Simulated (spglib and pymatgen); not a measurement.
## ZnF$_{2}$ in P4₂/mnm

Space group P4₂/mnm (No. 136); a = b = 4.703 Å, c = 3.133 Å, α = β = γ = 90.00°

```tsv
atom	site	symmetry	x	y	z
Zn	2a	m.mm	0.0000	0.0000	0.0000
F	4f	m.2m	0.3031	0.3031	0.0000
```

Expand the sites to the full conventional cell.

6 atoms, in fractional coordinates:

| atom | x | y | z |
|---|---|---|---|
| Zn | 0.0000 | 0.0000 | 0.0000 |
| Zn | 0.5000 | 0.5000 | 0.5000 |
| F | 0.1969 | 0.8031 | 0.5000 |
| F | 0.3031 | 0.3031 | 0.0000 |
| F | 0.6969 | 0.6969 | 0.0000 |
| F | 0.8031 | 0.1969 | 0.5000 |

Coordinates from mp-1873 of the Materials Project (computed, not measured). Worked out with spglib and pymatgen to 0.01 Å.
